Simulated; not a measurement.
C in space group R-3m (No. 166; Pearson symbol hR10), a stacking variant of diamond and not rhombohedral graphite, at seven volumes, PBEsol (plane waves, PAW), shape and atoms relaxed at each. One row is withheld.

```json
[
 {"V (Å³/atom)": "5.109", "P (GPa)": "50.43", "gap on the k-mesh (eV)": "4.60"},
 {"V (Å³/atom)": "5.278", "P (GPa)": "31.20", "gap on the k-mesh (eV)": "4.52"},
 {"V (Å³/atom)": "5.446", "P (GPa)": "?", "gap on the k-mesh (eV)": "?"},
 {"V (Å³/atom)": "5.615", "P (GPa)": "0.00", "gap on the k-mesh (eV)": "4.37"},
 {"V (Å³/atom)": "5.783", "P (GPa)": "-12.60", "gap on the k-mesh (eV)": "4.30"},
 {"V (Å³/atom)": "5.952", "P (GPa)": "-23.56", "gap on the k-mesh (eV)": "4.23"},
 {"V (Å³/atom)": "6.120", "P (GPa)": "-33.08", "gap on the k-mesh (eV)": "4.16"}
]
```

Fit the shown pressures and predict the withheld one.

P = (3/2)B₀(x^(7/2) − x^(5/2))[1 + (3/4)(B′ − 4)(x − 1)] with x = (V₀/V)^(2/3). Least squares on the six rows gives V₀ = 5.615 Å³/atom, B₀ = 450 GPa, B′ = 3.65. At V = 5.446, x = 1.0206 and P = 14.54 GPa. The run itself gave 14.51 GPa.

Do the same for the gap.

A parabola in y = ln(V/V₀) gives E_g = 4.37 + (-2.4)y + (0)y² eV; at y = -0.0306 that is 4.44 eV. The run gave 4.44 eV.

The workflow started from a Materials Project entry (that database holds measured and hypothetical structures alike); the Crystallography Open Database files this formula in space group No. 166, but the cells were not matched. It is not the phase usual at ambient conditions (space group No. 194, 227). The cell was relaxed with PBEsol under the symmetry of its start; its stability against distortions is not shown here.

Potentials: the later of the program's two PAW sets.
